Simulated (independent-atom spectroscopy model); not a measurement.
**X-ray reflectivity of ZrN / Si**

Calculated: specular X-ray reflectivity by Parratt recursion with Névot-Croce roughness and Henke factors; no beam divergence or background; θ is the grazing angle of incidence, not 2θ. Photon energy 17479.3 eV; layers from the top.

| layer | density (g/cm³) | thickness (nm) | roughness of its top (nm) |
| --- | --- | --- | --- |
| ZrN | 6.34 | 2.64 | 0.43 |
| Si | 2.33 | substrate | 0.76 |

(θ (°), log₁₀ R): (0.100, -0.02), (0.150, -1.04), (0.200, -1.44), (0.250, -1.76), (0.300, -2.05), (0.350, -2.32), (0.400, -2.59), (0.450, -2.88), (0.500, -3.17), (0.550, -3.47), (0.600, -3.77), (0.650, -4.07), (0.700, -4.34), (0.750, -4.55), (0.800, -4.70), (0.850, -4.82), (0.900, -4.94), (0.950, -5.05), (1.000, -5.19), (1.050, -5.33), (1.100, -5.49), (1.150, -5.66), (1.200, -5.83), (1.250, -6.01), (1.300, -6.19), (1.350, -6.36), (1.400, -6.54), (1.450, -6.71), (1.500, -6.88), (1.550, -7.05), (1.600, -7.23), (1.650, -7.41), (1.700, -7.58), (1.750, -7.77), (1.800, -7.95), (1.850, -8.14), (1.900, -8.33), (1.950, -8.52), (2.000, -8.72), (2.050, -8.92)

The reflectivity stays below one half from 0.15° on. Away from its ends the grid shows no minima deeper than 0.02 in log₁₀ R, and log₁₀ R is -8.9 at 2.05°.
